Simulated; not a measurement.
Here is the system:

EuAlSi:
```xyz
6
Lattice="-2.1123 4.4290 3.6535 2.1123 -4.4290 3.6535 2.1123 4.4290 -3.6535" Properties=species:S:1:pos:R:3 pbc="T T T"
Eu     0.0000     0.0000     0.0034
Al     2.1123     2.2145     1.2162
Si     2.1123     2.2145    -1.2196
Eu     0.0000     4.4290     0.0034
Al     0.0000     2.2145     4.8696
Si     0.0000     2.2145     2.4339
```
The run is spin-polarised.

This is the r²SCAN-relaxed structure.

Problem. All from plane-wave PAW r²SCAN, unless another level is named. Give the magnetic order.

Solution. antiferromagnetic.

Space group Amm2 as relaxed in this spin order; the starting cell is P-6m2. The first step of the workflow began from a Materials Project structure, measured or hypothetical; the Crystallography Open Database copy checked does not list it. With Al and Si taken as one species the starting cell has the higher symmetry P6/mmm, so it may be an ordered model of a mixed-site phase. Its standing as an ambient phase is unchecked. The cell was relaxed with r²SCAN under the symmetry of its start, as lowered by the spin order; its stability against distortions is not shown here. Spin order of the final state: antiferromagnetic, chosen from 4 collinear starts compared on coarse meshes (ties went to the first, and starts can fall back to one state), not a proven ground state. The 4f shell is in the valence, and the state reached may lie above the lowest one. Other orbital occupations within this spin state were not tried. No Hubbard U is applied. Scalar-relativistic: spin–orbit coupling is off unless named, which matters more the heavier the elements.

Potentials: the later of the program's two PAW sets.
